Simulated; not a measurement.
In DFT-PBE with PAW potentials, BaO2 in the MoSi2 or CaC2 type structure (I4/mmm) relaxes to a = 3.835 Å, c = 6.923 Å. Its formation energy from the elements is -1.87 eV/atom, with no fitted shifts.

It is gapped at this level: 2.31 eV (direct). The valence maximum lies at M and the conduction minimum at M. Electrons at the band edge weigh 0.45, 0.45, 1.6 mₑ (principal values).

An equation-of-state fit gives a bulk modulus of 65.1 GPa.

The workflow started from an entry of the Crystallography Open Database (COD). Whether it is the stable phase at ambient conditions was not checked. The cell was relaxed with PBE under the symmetry of its start; its stability against distortions is not shown here. The references are the lowest solids computed at this level, not always the standard phases (solids in place of the gases). Scalar-relativistic: spin–orbit coupling is off unless named, which matters more the heavier the elements.

Potentials: the later of the program's two PAW sets.
